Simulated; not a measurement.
According to the unnamed program at the PBEsol level (PAW), TeO$_{2}$ in the orthorhombic phase (P2_12_12_1; Te on 4a, O on 4a, O on 4a) relaxes to a = 4.295 Å, b = 4.940 Å, c = 8.565 Å. Against the elements it lies at -1.01 eV/atom, with no fitted shifts.

It is gapped at this level: 2.92 eV (indirect). The screened hybrid HSE06 puts the gap at 4.12 eV. Gap from PBEsol with spin–orbit coupling: 2.79 eV. The electron mass is 0.42, 0.70, 0.86 mₑ (principal values).

The bulk modulus is 23.3 GPa.

The workflow started from a Materials Project entry (that database holds measured and hypothetical structures alike); the Crystallography Open Database files this formula in space group No. 19, but the cells were not matched. Its standing as an ambient phase is unchecked. The cell was relaxed with PBEsol under the symmetry of its start; its stability against distortions is not shown here. The references are the lowest solids computed at this level, not always the standard phases (solids in place of the gases). Spin–orbit coupling is left out wherever it is not named.

Potentials: the earlier of the program's two PAW sets. The files were generated under PBE; for other functionals the program regenerates the frozen cores, and for LDA and PBEsol the local potential too.
